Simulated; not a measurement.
Ge (diamond)

```
Ge
1.0
    0.00000     5.62196     5.62196
    2.81098     0.00000     2.81098
    2.81098     2.81098     0.00000
Ge
4
Direct
  0.00000   0.00000   0.00000
  0.50000   0.00000   0.00000
  0.12500   0.25000   0.25000
  0.62500   0.25000   0.25000
```

The atoms are displaced by Q × the pattern below (from a DFPT mode at L = (0.5, 0.0, 0.0), largest move 1; Q in Å), at fixed cell. It is one choice among 2 degenerate patterns. (q is in reciprocal vectors of the primitive cell; the cell shown is doubled to hold the pattern.)

```
atom       x       y       z
----  ------  ------  ------
Ge1    0.285  -0.520   0.805
Ge2   -0.285   0.520  -0.805
Ge3    0.285  -0.520   0.805
Ge4   -0.285   0.520  -0.805
```

All values below come from LDA (plane waves to 420 eV, PAW, scalar-relativistic). k mesh 5×10×10 (Γ-centred), Fermi-Dirac smearing 0.05 eV. Energies are smeared free energies. With partly filled bands, energies and forces of such displacements shift with the k mesh and the smearing. Ge was relaxed with its symmetry unable to fall. The relaxation of Ge began in C2/m and ended in this group. The zero of ΔE is the undisplaced structure.

| Q (Å) | ΔE (meV/cell) |
|---|---|
| -0.100 | 18.6 |
| -0.067 | 8.2 |
| -0.033 | 2.0 |
| 0.000 | 0.0 |
| 0.033 | 2.0 |
| 0.067 | 8.2 |
| 0.100 | 18.6 |

### Question
Which DFPT wavenumber at L = (0.5, 0.0, 0.0) belongs to this mode?
A) 58 cm⁻¹
B) 216 cm⁻¹
C) 236 cm⁻¹
D) 281 cm⁻¹

### Answer
A, 58 cm⁻¹. The curvature of the scan gives 58 cm⁻¹

(A displaced cell: forces are minus the slopes of the energy, force constants its curvatures, and phonons follow from these.)
